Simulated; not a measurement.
The cell whose phonons are given is a generated cell of Nb: the first start was made by placing the elements on the sites of a structure type, and the end was not matched to a known phase here, so it may be hypothetical. Known forms of Nb include space group No. 229.

Phonons of a relaxed structure of Nb by density-functional perturbation theory (low response-accuracy setting, no LO–TO term) at Γ and zone-boundary points with q components 0 or ½ of the primitive reciprocal vectors. The numbers are results of PBEsol (plane waves to 420 eV, PAW, scalar-relativistic), not measurements. Γ-centred k-mesh 18×18×18, Fermi–Dirac smearing 0.05 eV. The values are rounded to 5 cm⁻¹; in metals and narrow-gap cells they move by 10 % and more with mesh and smearing.

```yaml
crystal:
  lattice:
    - [2.68522, 0.00000, 0.00000]
    - [0.00000, 2.68522, 0.00000]
    - [0.00000, 0.00000, 2.68522]
  atoms:
    - { symbol: Nb, position: [0.00000, 0.00000, 0.00000] }
```

Space group Pm-3m (No. 221), simple cubic type.

Question: Are there soft modes? Where, and how strong?

Answer: It is dynamically unstable: imaginary modes at X (½, 0, 0) (125i cm⁻¹), M (½, ½, 0) (175i cm⁻¹).

Question: Give the phonon wavenumbers.

Answer: 
```csv
q,wavenumbers (cm⁻¹; i marks imaginary)
Γ,0 (×3)
"X (½, 0, 0)","125i (×2), 220"
"M (½, ½, 0)","175i, 240 (×2)"
"R (½, ½, ½)",265 (×3)
```

Question: The atoms are displaced along the most unstable mode at M (½, ½, 0) (largest move 0.15 Å) and cell and atoms are relaxed. What results?

Answer: The pattern moves Nb by 1.00 (largest amplitude of each element, relative to the largest of all) and lowers the symmetry to P4/nmm (No. 129) in a cell of 2 atoms. On relaxation it does not go back: it reaches Im-3m (No. 229), bcc (W type), 1.02 eV/atom below the parent; volume -9.6 %.

Space group Im-3m (No. 229); a = 3.271 Å, b = 3.271 Å, c = 3.271 Å, α = 90.00°, β = 90.00°, γ = 90.00°

| atom | site | symmetry | x | y | z |
|---|---|---|---|---|---|
| Nb | 2a | m-3m | 0.0000 | 0.0000 | 0.0000 |
(The calculation used a cell of 1 atom; values per cell refer to that cell.)

Question: The atoms are displaced along the most unstable mode at X (½, 0, 0) (one member of a degenerate set) (largest move 0.15 Å) and cell and atoms are relaxed. What results?

Answer: The pattern moves Nb by 1.00 (largest amplitude of each element, relative to the largest of all) and lowers the symmetry to Pmma (No. 51) in a cell of 2 atoms. On relaxation it does not go back: it reaches P6/mmm (No. 191), AFLOW prototype A_hP1_191_a (A_f, as in Sn), 0.37 eV/atom below the parent; volume -3.4 %.

Nb is taken in the hexagonal space group P6/mmm (No. 191), Pearson symbol hP1. Lattice parameters: a = 2.8335 Å, b = 2.8335 Å, c = 2.6905 Å, α = 90.00°, β = 90.00°, γ = 120.00°. Nb on 1a has 2 Nb at 2.691 Å and 6 Nb at 2.833 Å. (Neighbours: up to the widest gap in distance over summed covalent radii, below 1.35, at either atom.)

No spin polarisation in the result.
